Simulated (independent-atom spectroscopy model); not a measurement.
X-ray reflectivity of In / MgF₂ / Si₃N₄ / SiC

Calculated: specular X-ray reflectivity by Parratt recursion with Névot-Croce roughness and Henke factors; no beam divergence or background; θ is the grazing angle of incidence, not 2θ. Photon energy 8047.8 eV; layers from the top.

```
layer  density (g/cm³)  thickness (nm)  roughness of its top (nm)
   In             6.48            2.68                       0.89
 MgF₂             3.12            7.33                       0.38
Si₃N₄              2.7            7.18                       0.98
  SiC             3.21       substrate                       0.38
```

(θ (°), log₁₀ R): (0.100, -0.03), (0.150, -0.04), (0.200, -0.07), (0.250, -0.14), (0.300, -0.80), (0.350, -1.02), (0.400, -1.42), (0.450, -1.71), (0.500, -1.75), (0.550, -1.82), (0.600, -1.98), (0.650, -2.19), (0.700, -2.32), (0.750, -2.39), (0.800, -2.50), (0.850, -2.69), (0.900, -2.92), (0.950, -3.08), (1.000, -3.15), (1.050, -3.22), (1.100, -3.37), (1.150, -3.62), (1.200, -3.89), (1.250, -4.03), (1.300, -4.10), (1.350, -4.23), (1.400, -4.48), (1.450, -4.85), (1.500, -5.24), (1.550, -5.29), (1.600, -5.17), (1.650, -5.10), (1.700, -5.14), (1.750, -5.29), (1.800, -5.53), (1.850, -5.64), (1.900, -5.47), (1.950, -5.33), (2.000, -5.32), (2.050, -5.45)

The reflectivity stays below one half from 0.3° on. Away from its ends the grid shows 2 minima deeper than 0.02 in log₁₀ R, and log₁₀ R is -5.5 at 2.05°.
